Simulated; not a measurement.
An input:

Input:
```yaml
crystal:
  lattice:
    - [8.1323375235, 0.0, 0.0]
    - [0.0, 12.0167467243, 0.0]
    - [-2.8161292678, 0.0, 8.1914917789]
  atoms:
    - { symbol: Y, position: [0.6007351086, 0.0231165099, 0.8616127237] }
    - { symbol: Y, position: [0.3992648914, 0.9768834901, 0.1383872763] }
    - { symbol: Y, position: [0.3992648914, 0.5231165099, 0.6383872763] }
    - { symbol: Y, position: [0.6007351086, 0.4768834901, 0.3616127237] }
    - { symbol: Y, position: [0.8397169189, 0.4125427868, 0.7948548851] }
    - { symbol: Y, position: [0.1602830811, 0.5874572132, 0.2051451149] }
    - { symbol: Y, position: [0.1602830811, 0.9125427868, 0.7051451149] }
    - { symbol: Y, position: [0.8397169189, 0.0874572132, 0.2948548851] }
    - { symbol: Y, position: [0.7672091293, 0.7087345926, 0.6532385201] }
    - { symbol: Y, position: [0.2327908707, 0.2912654074, 0.3467614799] }
    - { symbol: Y, position: [0.2327908707, 0.2087345926, 0.8467614799] }
    - { symbol: Y, position: [0.7672091293, 0.7912654074, 0.1532385201] }
    - { symbol: Te, position: [0.7751176487, 0.9782618702, 0.5855010185] }
    - { symbol: Te, position: [0.2248823513, 0.0217381298, 0.4144989815] }
    - { symbol: Te, position: [0.2248823513, 0.4782618702, 0.9144989815] }
    - { symbol: Te, position: [0.7751176487, 0.5217381298, 0.0855010185] }
    - { symbol: Te, position: [0.5080933301, 0.2665025136, 0.6889750429] }
    - { symbol: Te, position: [0.4919066699, 0.7334974864, 0.3110249571] }
    - { symbol: Te, position: [0.4919066699, 0.7665025136, 0.8110249571] }
    - { symbol: Te, position: [0.5080933301, 0.2334974864, 0.1889750429] }
    - { symbol: Te, position: [0.9521517786, 0.3066145371, 0.5173363998] }
    - { symbol: Te, position: [0.0478482214, 0.6933854629, 0.4826636002] }
    - { symbol: Te, position: [0.0478482214, 0.8066145371, 0.9826636002] }
    - { symbol: Te, position: [0.9521517786, 0.1933854629, 0.0173363998] }
    - { symbol: N, position: [0.6736600121, 0.5347762285, 0.6228941643] }
    - { symbol: N, position: [0.3263399879, 0.4652237715, 0.3771058357] }
    - { symbol: N, position: [0.3263399879, 0.0347762285, 0.8771058357] }
    - { symbol: N, position: [0.6736600121, 0.9652237715, 0.1228941643] }
kpoints:
  mp_grid: { grid: [4, 3, 4] }
  band_path:
    path:
      - [[0.0, 0.0, 0.0], [0.0, 0.5, 0.0], [0.0, 0.5, 0.5], [0.0, 0.0, 0.5], [0.0, 0.0, 0.0], [-0.5, 0.0, 0.5], [-0.5, 0.5, 0.5], [0.0, 0.5, 0.0], [-0.5, 0.5, 0.0], [-0.5, 0.0, 0.0], [0.0, 0.0, 0.0]]  # Γ-Z-D-B-Γ-A-E-Z-C_2-Y_2-Γ
      - [VBM, CBM]
    npoints: 6
basis: { xc_grid: 2 }
hamiltonian:
  xc: pbe
  pseudopotentials: { kind: paw }
scf:
  n_extra_bands: 40
  convergence: { dr2_threshold: 0.0000000001 }
  occupations: { method: fixed }
checkpoint: { write: static.run }
output:
  forces: true
  stress: true
  eigenvalues: true
  cutoff_correction: 700 eV
  dos:
    e_range: [-15.0, 12.0]
    de: 0.05
    nscf_kmesh: { grid: [6, 4, 5] }
    projected: { site_lists: { cell: [N, Te, Y] } }
```

### Question
How many symmetry operations and irreducible k-points will the run report?

### Answer
4 operations, 20 of 48 k-points.

### Question
With a cutoff of 420 eV, how many plane waves at Γ?

### Answer
15669.

It took roughly 70 core-minutes on shared server cores.

Space group P2_1/c. The workflow started from a Materials Project entry (that database holds measured and hypothetical structures alike); the Crystallography Open Database copy checked does not list it. Whether it is the stable phase at ambient conditions was not checked. The PBE relaxation kept the symmetry of its start; its stability against distortions is not shown here. No spin polarisation was allowed. Spin–orbit coupling is left out wherever it is not named.

Potentials: the later of the program's two PAW sets.

The program is a plane-wave DFT code.
